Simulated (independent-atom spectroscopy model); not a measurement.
**SmMg₃: X-ray fluorescence**

Material: SmMg₃, density 3.704 g/cm³ (from a cell in the Crystallography Open Database). Calculated with the Sherman equation for a thick sample under monochromatic light: primary fluorescence only, ideal detector. Only a fixed set of main lines is modelled (Kα, Kβ; from Sc Lℓ, Lη, Lα, Lβ1-4,6,15, Lγ1-3; from Gd Mα and Mβ, which are rough), and Siegbahn partners within 80 eV are merged at their weighted mean. Lines under 1 keV or 0.3 % are left out.

Input settings:

```yaml
task: "xrf"
elements: ["Sm", "Mg"]
counts: [1, 3]
density: 3.704   # g/cm^3
photon_energy: 15.0   # keV
incidence_angle: 90   # deg
take_off_angle: 30   # deg
```

Conditions: 15 keV photons, incidence 90°, take-off 30° from the surface.

| energy (keV) | assignment | relative intensity | depth (μm) |
| --- | --- | --- | --- |
| 4.993 | Sm Lℓ | 3.1 | 4.4 |
| 5.589 | Sm Lη | 1.5 | 5.7 |
| 5.633 | Sm Lα1,2 | 100.0 | 5.8 |
| 6.196 | Sm Lβ4 | 12.0 | 7.1 |
| 6.206 | Sm Lβ1 | 73.8 | 7.2 |
| 6.317 | Sm Lβ3 | 18.3 | 7.4 |
| 6.370 | Sm Lβ6 | 1.2 | 7.6 |
| 6.587 | Sm Lβ2,15 | 23.5 | 8.1 |
| 7.183 | Sm Lγ1 | 8.1 | 4.6 |
| 7.482 | Sm Lγ2,3 | 3.8 | 3.9 |

The depth is the 1/e sampling depth of each line in this geometry.

No peak is listed for Mg: its lines are not excited, lie outside the range or fall under the cut.
